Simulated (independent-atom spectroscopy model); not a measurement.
**Electron backscattering and penetration of BaNdMnCoO₆**

Material: BaNdMnCoO₆, density 6.71 g/cm³ (from a DFT-relaxed cell). Monte Carlo simulation with 6000 electron tracks, free-atom Dirac elastic cross sections and the Joy-Luo stopping power; no straggling, secondaries or channelling.

Input settings:

```yaml
task: "sem"
elements: ["Ba", "Nd", "Mn", "Co", "O"]
counts: [1, 1, 1, 1, 6]
density: 6.71   # g/cm^3
beam_energy: [15, 20, 50]   # keV
tilt: 0   # deg
```

Beam tilt 0° from the normal.

```
beam (keV)  backscatter coefficient  mean exit energy / beam energy  depth holding 99 % of tracks (nm)  median deposition depth (nm)  radius holding 90 % of exits (nm)
        15                     0.33                            0.70                                860                           270                                480
        20                     0.34                            0.71                               1400                           430                                750
        50                     0.34                            0.71                               6300                          1900                               3600
```

Run: 3.1 s of CPU time on 1 thread of Intel(R) Xeon(R) Processor @ 2.60GHz (shared host), peak memory 0.87 GiB.
